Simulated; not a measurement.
## K2LiBiF6: frozen normal mode

Computed with DFT PBE, scalar-relativistic, plane waves, PAW. The runs took a 420 eV cutoff, a Γ-centred 6×6×6 mesh and Gaussian smearing (0.05 eV). Spin–orbit coupling is left out, which can shift energies with elements as heavy as these. No spin polarisation. Energies are free energies at this smearing, counted from the undisturbed cell; pressure is positive in compression.

Reference structure (relaxed at this level; it needn't be the usual structure):

```
K Li Bi F
1.0
     0.00000    4.35949    4.35949
     4.35949    0.00000    4.35949
     4.35949    4.35949    0.00000
K Li Bi F
2 1 1 6
Direct
  0.75000 0.75000 0.75000
  0.25000 0.25000 0.25000
  0.50000 0.50000 0.50000
  0.00000 0.00000 0.00000
  0.73993 0.26007 0.26007
  0.26007 0.26007 0.73993
  0.26007 0.73993 0.73993
  0.26007 0.73993 0.26007
  0.73993 0.26007 0.73993
  0.73993 0.73993 0.26007
```

A zone-centre mode of this cell is frozen in: each atom moves by x times its row below, so x is the largest displacement.
```
atom ux uy uz
  K1   0.000   0.000  0.000
  K2   0.000   0.000  0.000
 Li3   0.000   0.000  0.000
 Bi4   0.000   0.000  0.000
  F5   0.000   1.000  0.000
  F6   0.000   0.000  0.000
  F7   0.000  -1.000  0.000
  F8  -1.000   0.000  0.000
  F9   1.000   0.000  0.000
 F10   0.000   0.000  0.000
```

(x (Å), ΔE (meV/cell)): (-0.2600, -42.7), (-0.1300, -12.9), (0.0000, 0.0), (0.0325, -0.8), (0.0650, -3.4), (0.0975, -7.4), (0.1625, -19.5), (0.1950, -26.9), (0.2275, -34.8)

By symmetry 0.2600 repeats -0.2600, -0.1950 repeats 0.1950, 0.1300 repeats -0.1300, -0.0650 repeats 0.0650 in energy, with the opposite slope along the path. All sampled points lie below the start, which is a maximum along this line.

Cost: 9 runs of about 4.6 core-minutes in all, on Arm Neoverse N1 (shared hosts).